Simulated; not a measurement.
With LDA (plane waves, PAW), SiO$_{2}$ in the cubic phase (Fd-3m; Si on 8a, O on 16c) relaxes to a = 7.378 Å. Si has 4 nearest neighbours from 1.60 Å (tetrahedral); O has 2 nearest neighbours from 1.60 Å (linear). Its formation energy from the elements is -2901 meV/atom, with no fitted shifts.

The Kohn–Sham gap is 5.33 eV (smallest direct gap 5.33 eV). The valence maximum lies at L and the conduction minimum at Γ. Electrons at the band edge weigh 0.61 mₑ (isotropic).

The bulk modulus is 156 GPa. The relaxed-ion elastic constants in GPa are C11 = 195, C12 = 136, C44 = 82.0. The elastic constants imply a Debye temperature near 683 K. Perturbation theory gives ε∞ = 2.09. Born charges are Si +3.47, O -1.74 e. The phonon dispersion is unstable, down to 81i cm⁻¹. Without the LO–TO term the highest mode at Γ lies at 149.5 meV.

This is a known high-temperature phase of the composition, computed here at zero pressure and temperature. The LDA relaxation kept the symmetry of its start. The references are the lowest solids computed at this level, not always the standard phases (solids in place of the gases).

Potentials: the later of the program's two PAW sets.
